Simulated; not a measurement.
hypothetical Pt (diamond)

```xyz
2
Lattice="0.0000 2.8878 2.8878 2.8878 0.0000 2.8878 2.8878 2.8878 0.0000" Properties=species:S:1:pos:R:3 pbc="T T T"
Pt     1.4439     1.4439     1.4439
Pt     0.0000     0.0000     0.0000
```

E(V) scan at fixed shape, V₀ the volume above. Symmetry pins the atoms to their sites.

Method: PBE (plane waves to 420 eV, PAW, scalar-relativistic). k mesh 14×14×14 (Γ-centred), Fermi-Dirac smearing 0.05 eV. Compression counts positive. Pt is run without spin polarisation. Pt was placed on the diamond prototype; in this space group it isn't among the measured cells at hand, so it is a hypothetical phase, unless it forms under other conditions; the measured ambient cells at hand have space group No. 225. Pt was relaxed with its symmetry unable to fall. Spin-orbit coupling is left out, though Pt is heavy.

At one point of the scan the stress tensor (GPa) is:

```
   11.1      0.0      0.0
    0.0     11.1      0.0
    0.0      0.0     11.1
```

### Question
Which point is it?
(A) V/V₀ = 0.950
(B) V/V₀ = 0.900
(C) V/V₀ = 0.975
(D) V/V₀ = 0.925

### Answer
D, V/V₀ = 0.925

(A scan under strain: stresses follow from slopes of the energy per volume, elastic moduli from its curvatures.)
